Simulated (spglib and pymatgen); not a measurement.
This cell was written in a non-standard basis with a shifted origin.

```xyz
3
Lattice="3.8844 0.0000 0.0000 -1.9422 3.3640 4.9177 3.8844 0.0000 4.9177" Properties=species:S:1:pos:R:3 pbc="T T T"
Ca     4.6794     0.1706     3.5514
Si     0.7950     2.4132     5.5953
Si     6.6216     1.2919     6.4252
```

Task: Determine the space group and list the independent atoms.

Result: Trigonal, point group -3m, Pearson symbol hP3; the primitive cell holds 3 atoms. Sites, in one of the equivalent choices of origin:

Space group P-3m1 (No. 164); a = b = 3.884 Å, c = 4.918 Å, α = β = 90.00°, γ = 120.00°

```
atom  site  symmetry       x       y       z
----  ----  --------  ------  ------  ------
Ca      1a      -3m.  0.0000  0.0000  0.0000
Si      2d       3m.  0.3333  0.6667  0.4156
```

Coordinates from mp-8372 of the Materials Project (computed, not measured). By spglib and pymatgen, symprec 0.01 Å.
